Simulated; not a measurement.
PaGa₃ in the AuCu3-type structure

Level of theory: DFT, PBEsol, scalar-relativistic, collinear spin; plane waves to 420 eV with PAW datasets, Γ-centred 8×8×8 mesh, 0.05 eV Gaussian smearing. The datasets are the program's generated set soft_2.

```xyz
4
Lattice="4.2401 0.0000 0.0000 0.0000 4.2401 0.0000 0.0000 0.0000 4.2401" Properties=species:S:1:pos:R:3 pbc="T T T"
Pa    0.0000    0.0000    0.0000
Ga    0.0000    2.1201    2.1201
Ga    2.1201    2.1201    0.0000
Ga    2.1201    0.0000    2.1201
```

This is a trial structure made by placing the elements on a prototype's sites, so it needn't be the stable form.

Magnetic state: non-magnetic, site spin moments none.

The cell is relaxed to zero pressure at this level.

The cell has space group Pm-3m (read at 0.01 Å). In it the stress is 0.01, 0.01, 0.01, 0.00, 0.00, 0.00 GPa and the largest force component 0.000 eV/Å. Each change below starts from this cell, without further relaxation. Stress is in GPa, positive in compression, in the order xx, yy, zz, yz, xz, xy; energies are counted from the cell above and are free energies with the smearing's entropy, which match forces and stress in a metal.

What happens when atom 1 (Pa) is moved by 0.08 Å along z?

The energy changes by 34.4 meV per cell, and the force on it along the shift is -0.860 eV/Å (−F/u = 10.75 eV/Å²). Stress: 0.19, 0.19, 0.27, 0.00, 0.00, 0.00.
```tsv
atom	Fx (eV/Å)	Fy	Fz
Pa1	0.000	0.000	-0.860
Ga2	0.000	0.000	0.430
Ga3	0.000	0.000	0.000
Ga4	0.000	0.000	0.430
```
In a harmonic crystal the energy would rise by −½F·u = ½ × 10.75 × 0.08² eV = 34.4 meV, which matches.

What stress follows from an engineering strain of 3 % in xx, atoms carried along?

-4.58, -2.06, -2.06, 0.00, 0.00, 0.00 GPa; the energy changes by 33.1 meV per cell.
The change of the stress over the strain gives a clamped-atom stiffness of about 153 GPa for this component, a secant value that lies under the elastic constant in tension and over it in compression, by several per cent for each per cent of strain.
In a harmonic crystal the energy would rise by V(½Cε² − σ₀ε), with σ₀ the stress of the unstrained cell, = 32.6 meV, which matches.

Spin–orbit coupling, which matters for such heavy elements, is left out. The starting moments died out; a magnetic state reached from other starts isn't excluded.

Run times: 3 timed runs behind this (inputs of 4 atoms) took 15 to 17 s of wall time each, on 4 threads (processor not recorded). The program was a development build.
